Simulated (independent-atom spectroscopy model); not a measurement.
Calculated: refractive index n = 1 − δ + i β from Henke atomic scattering factors, independent atoms; the tables cover 30 eV to 30 keV.

The intended calculation: V₃Ga, density 6.834 g/cm³, photon energy 4510.8 eV.

Q: This was typed. What does the program do?

```yaml
formula: VGa3
density: 6.834   # g/cm3
photon_energy: 4510.8   # eV
```

A: It runs and returns δ = 6.092e-05, β = 3.905e-06. The atom counts were typed in reverse order, VGa₃ for V₃Ga. The sound input gives δ = 5.937e-05 and β = 2.643e-06.
